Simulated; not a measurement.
AsRu (CsCl type) was relaxed and computed twice (plane waves, PAW), once with PBE and once with PBEsol.

```
                                                        run 1                                     run 2
--------------------  ---------------------------------------  ----------------------------------------
cell                  a = b = c = 3.079 Å, α = β = γ = 90.00°  a = b = c = 3.0399 Å, α = β = γ = 90.00°
ΔH_f (eV/atom)                                           0.03                                     -0.03
B₀ by P(V) fit (GPa)                                      194                                       220
```

Problem. Which run used which functional?

Solution. Run 1 is PBE, run 2 is PBEsol.

Constructed cells (a structure type filled with these elements, in neither database checked): AsRu, CsCl type. All cells were relaxed under the symmetry of their starts (and spin orders); stability against distortions was not tested throughout. Named crystals with no word on spin ran without spin polarisation. Scalar-relativistic: spin–orbit coupling is off unless named, which matters more the heavier the elements.

Potentials: the earlier of the program's two PAW sets. The files were generated under PBE; for other functionals the program regenerates the frozen cores, and for LDA and PBEsol the local potential too.

The program is a plane-wave DFT code.

Formation energies count from the lowest solids of the elements computed at the same level, not from gases.
